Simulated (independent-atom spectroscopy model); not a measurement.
**CeY₃S₆: ion backscattering**

Material: CeY₃S₆, density 4.174 g/cm³ (from a DFT-relaxed cell). Calculated for a thin film: kinematic factor at the mean atomic weight, Rutherford cross section in the laboratory frame with L'Ecuyer screening, area = atoms × cross section. Energy loss, isotope splitting and nuclear resonances are left out, resolution is ideal, and atoms about as light as the ion give no peak.

Conditions: 2 MeV ⁴He ions, scattering angle 170°.

```tsv
energy (keV)	assignment	relative intensity	kinematic factor	cross section (b/sr)
1215	S	32.9	0.6076	0.326
1672	Y	100.0	0.8362	1.98
1786	Ce	73.6	0.8928	4.37
```
